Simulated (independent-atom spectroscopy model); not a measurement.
Calculated: specular X-ray reflectivity by Parratt recursion with Névot-Croce roughness and Henke factors; no beam divergence or background; θ is the grazing angle of incidence, not 2θ. Photon energy 10000 eV (λ = 1.2398 Å).

Q: A film of Au lies on Si (density 2.33 g/cm³, roughness 0.49 nm). What thickness, density and surface roughness give this curve?

(θ (°), log₁₀ R): (0.100, -0.02), (0.150, -0.02), (0.200, -0.04), (0.250, -0.05), (0.300, -0.08), (0.350, -0.12), (0.400, -0.21), (0.450, -0.41), (0.500, -0.85), (0.550, -1.78), (0.600, -2.01), (0.650, -1.57), (0.700, -1.53), (0.750, -1.69), (0.800, -2.04), (0.850, -2.67), (0.900, -3.14), (0.950, -2.65), (1.000, -2.42), (1.050, -2.39), (1.100, -2.52), (1.150, -2.80), (1.200, -3.25), (1.250, -3.63), (1.300, -3.37), (1.350, -3.13), (1.400, -3.05), (1.450, -3.10), (1.500, -3.28), (1.550, -3.57), (1.600, -3.88), (1.650, -3.91), (1.700, -3.73), (1.750, -3.61), (1.800, -3.60), (1.850, -3.69), (1.900, -3.86), (1.950, -4.08), (2.000, -4.22), (2.050, -4.19), (2.100, -4.10), (2.150, -4.06), (2.200, -4.08), (2.250, -4.18), (2.300, -4.31), (2.350, -4.44), (2.400, -4.50), (2.450, -4.48), (2.500, -4.45), (2.550, -4.46), (2.600, -4.50), (2.650, -4.57), (2.700, -4.66), (2.750, -4.74), (2.800, -4.77), (2.850, -4.78), (2.900, -4.79), (2.950, -4.81), (3.000, -4.85), (3.050, -4.91)

A: The curve was made with thickness 9.07 nm, density 17.32 g/cm³ and roughness 0.15 nm. In a fit the fringe spacing fixes the thickness, the fringe contrast, and the critical angle where the film's is the higher one, the density, and the decay at high angle the roughness. Three successive clear minima on this grid, from 1.65° to 2.4°, give λ/(2Δsin θ) ≈ 9.5 nm without a refraction correction.
